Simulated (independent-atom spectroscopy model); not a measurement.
**Ba₂LuCu₃O₆: electron mean free paths**

Material: Ba₂LuCu₃O₆, density 7.003 g/cm³ (from a cell in the Crystallography Open Database). Calculated: TPP-2M for λ, Dirac partial waves of free atoms for elastic scattering, and the effective attenuation length L = λ(1 − 0.738 ω), ω being the single-scattering albedo. The TPP-2M gap parameter is set to 0, which shortens the paths if the solid is an insulator. Both formulas are extrapolated above 2 keV.

Input settings:

```yaml
task: "transport"
elements: ["Ba", "Lu", "Cu", "O"]
counts: [2, 1, 3, 6]
density: 7.003   # g/cm^3
electron_energy: [300.0, 500.0, 973.0, 1000.0, 1200.0, 2000.0, 7850.0, 8000.0]   # eV
valence_electrons: 82
tpp_gap_parameter: 0.0   # eV
```

TPP-2M valence count per formula unit: 82; free-electron plasmon energy 25.4 eV.

```
energy (eV)  inelastic λ (nm)  elastic (nm)  transport (nm)  albedo  attenuation length (nm)
        300             0.765         0.496            1.67   0.314                    0.588
        500              1.06         0.646            2.56   0.293                    0.833
        973              1.71         0.933            5.16   0.249                     1.40
       1000              1.75         0.947            5.32   0.247                     1.43
       1200              2.01          1.05            6.65   0.232                     1.66
       2000              2.99          1.42            12.6   0.191                     2.57
       7850              9.15          3.40            89.2   0.093                     8.52
       8000              9.30          3.44            91.8   0.092                     8.67
```
